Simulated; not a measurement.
**BeCo, a known structure type with other elements, at an estimated volume**

```yaml
crystal:
  lattice:
    - [0.00000, 2.10281, 2.10281]
    - [2.10281, 0.00000, 2.10281]
    - [2.10281, 2.10281, 0.00000]
  atoms:
    - { symbol: Be, position: [0.00000, 0.00000, 0.00000] }
    - { symbol: Co, position: [0.25000, 0.25000, 0.25000] }
```

Method: r2SCAN, no spin polarisation; PAW, plane waves to 500 eV, 14×14×14 Γ-centred mesh, cold occupations (width 0.2501 eV), atoms fixed.

Formation energy: 1.91 eV an atom against the elements' usual phases (free molecules for gases, crystals otherwise, with no correction for O₂ or N₂), so at this geometry it isn't bound against them. Relaxing would lower it.
Charges: Bader charges in e: Be +1.34, Co -1.34. In the mean Be gives up most and Co takes most.
Electronic structure: It is a metal, with about 2.2 states/eV a cell as the mean within 0.25 eV of the Fermi level, mostly Co d (89 %).
Forces: The forces vanish by the symmetry of the sites.
Stress: The pressure is 43.7 GPa (compression positive), so with the atoms held at these fractions the cell would first expand.

Origin: a known structure type with other elements, at an estimated volume, so it need not be a known compound. Caveats: no spin polarisation, so a magnetic state may lie lower; atoms or cell far from equilibrium; wide smearing.

Cost: the run behind this (2 atoms in its input) took 33 s of wall time on one thread (processor not recorded). The program was a development build.
